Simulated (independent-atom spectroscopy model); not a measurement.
K₃TaF₈: X-ray fluorescence

Material: K₃TaF₈, density 4.117 g/cm³ (from a DFT-relaxed cell). Simulated primary fluorescence of a thick homogeneous sample (Sherman equation, xraylib cascade cross sections); no secondary enhancement or detector response. Only a fixed set of main lines is modelled (Kα, Kβ; from Sc Lℓ, Lη, Lα, Lβ1-4,6,15, Lγ1-3; from Gd Mα and Mβ, which are rough), and Siegbahn partners within 80 eV are merged at their weighted mean. Lines under 1 keV or 0.3 % are left out.

Conditions: 59.54 keV photons, incidence 30°, take-off 60° from the surface.

```tsv
energy (keV)	assignment	relative intensity	depth (μm)
1.709	Ta Mα1,2	1.9	1.7
1.766	Ta Mβ	0.51	1.4
3.313	K Kα1,2	1.9	3.0
7.173	Ta Lℓ	3.3	14
8.140	Ta Lα1,2	100.0	20
8.428	Ta Lη	2.0	21
9.213	Ta Lβ4	33.2	27
9.316	Ta Lβ6	1.6	28
9.343	Ta Lβ1	94.8	28
9.488	Ta Lβ3	45.5	29
9.651	Ta Lβ2,15	27.1	30
10.895	Ta Lγ1	13.5	22
11.251	Ta Lγ2,3	12.9	18
```

The depth is the 1/e sampling depth of each line in this geometry.

Q: How do the shares of the listed intensity compare with the atomic fractions?

A: Ta: 99.4 % of the intensity, 8.3 % of the atoms; K: 0.6 % of the intensity, 25.0 % of the atoms. Excitation, fluorescence yield and absorption in the matrix differ from line to line. No peak is listed for F (not excited, outside the range or under the cut).
